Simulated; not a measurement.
TiAl:
```cif
data_AlTi
_chemical_formula_sum 'Ti1 Al1'
_space_group_name_H-M_alt 'P4/mmm'
_space_group_IT_number 123
_space_group_name_Hall '-P 4 2'
_cell_length_a 2.79454
_cell_length_b 2.79454
_cell_length_c 4.03889
_cell_angle_alpha 90.000
_cell_angle_beta 90.000
_cell_angle_gamma 90.000
loop_
_atom_site_label
_atom_site_type_symbol
_atom_site_symmetry_multiplicity
_atom_site_Wyckoff_symbol
_atom_site_fract_x
_atom_site_fract_y
_atom_site_fract_z
_atom_site_occupancy
Ti1 Ti 1 d 0.50000 0.50000 0.50000 1
Al1 Al 1 a 0.00000 0.00000 0.00000 1
```

Relaxed with PBEsol.

Q: Decompose the optical modes at the zone centre into irreducible representations, and say which are infrared and Raman allowed.

A: Point group 4/mmm: Γ_opt = A2u + Eu. Infrared: A2u, Eu. Raman: none.

Q: Assign frequencies (DFPT, PBEsol in a plane-wave PAW code).

A: Eu 270, A2u 312 cm⁻¹.

The PBEsol relaxation kept the symmetry of its start. The run is not spin-polarised. As this level gives no gap, phonon frequencies hold no LO–TO term and depend on the k-mesh and smearing (Fermi–Dirac, 0.1 eV here).

Potentials: the earlier of the program's two PAW sets. The files were generated under PBE; for other functionals the program regenerates the frozen cores, and for LDA and PBEsol the local potential too.
